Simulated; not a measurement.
In r²SCAN in a plane-wave PAW code, HfO$_{2}$ in the fluorite structure (Fm-3m) relaxes to a = 5.058 Å. Hf has 8 nearest neighbours from 2.19 Å (cubic); O has 4 nearest neighbours from 2.19 Å (tetrahedral). Against the elements it lies at -3.69 eV/atom, with no fitted shifts.

It is gapped at this level: 4.30 eV (direct). The valence maximum lies at X and the conduction minimum at X (3 equivalent valleys). The screened hybrid HSE06 puts the gap at 5.41 eV. Gap from r²SCAN with spin–orbit coupling: 4.31 eV. Electrons at the band edge weigh 0.76, 0.76, 1.2 mₑ (principal values). The hole mass is 0.28, 2.9, 2.9 mₑ (principal values).

An equation-of-state fit gives a bulk modulus of 271 GPa. Bader charges are Hf +2.77, O -1.39 e.

This is a known high-temperature phase of the composition, computed here at zero pressure and temperature. The cell was relaxed with r²SCAN under the symmetry of its start; whether a distortion lowers the energy is not shown. No spin polarisation was allowed. The references are the lowest solids computed at this level, not always the standard phases (solids in place of the gases). Spin–orbit coupling is left out wherever it is not named.

Potentials: the later of the program's two PAW sets.
